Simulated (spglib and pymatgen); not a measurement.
# SbSI in Pnma

```cif
data_I4S4Sb4
_chemical_formula_sum 'Sb4 S4 I4'
_space_group_name_H-M_alt 'Pnma'
_space_group_IT_number 62
_space_group_name_Hall '-P 2ac 2n'
_cell_length_a 8.84452
_cell_length_b 4.10202
_cell_length_c 10.50935
_cell_angle_alpha 90.000
_cell_angle_beta 90.000
_cell_angle_gamma 90.000
loop_
_atom_site_label
_atom_site_type_symbol
_atom_site_symmetry_multiplicity
_atom_site_Wyckoff_symbol
_atom_site_fract_x
_atom_site_fract_y
_atom_site_fract_z
_atom_site_occupancy
Sb1 Sb 4 c 0.10846 0.75000 0.12425 1
S1 S 4 c 0.15266 0.25000 0.96002 1
I1 I 4 c 0.48600 0.25000 0.17829 1
```

Q: Do the factor-group analysis of the Γ-point phonons.

A: Point group mmm, 12 atoms in the primitive cell, 36 modes. Γ = 6Ag + 3B1g + 6B2g + 3B3g + 3Au + 6B1u + 3B2u + 6B3u. Acoustic: B1u + B2u + B3u. IR active: 5B1u + 2B2u + 5B3u. Raman active: 6Ag + 3B1g + 6B2g + 3B3g. Silent: 3Au. (Labels as in phonopy's character tables, standard setting.)

Q: Which tensor components does the point group allow?

A: 
```
Item                                                                                   Result
------------------------  -------------------------------------------------------------------
Point group                                                                               mmm
Centre of inversion                                                                       yes
Chiral (Sohncke) group                                                                     no
Spontaneous polarisation                                                            forbidden
Dielectric tensor                                       3 independent; non-zero ε11, ε22, ε33
Piezoelectric tensor                                                                 all zero
Elastic tensor            9 independent; non-zero C11, C12, C13, C22, C23, C33, C44, C55, C66
```

(Cartesian frame: a along x, b in the xy plane; Voigt indices.)

Structure: Materials Project mp-23041, relaxed with DFT. (spglib and pymatgen; tolerance 0.01 Å.)
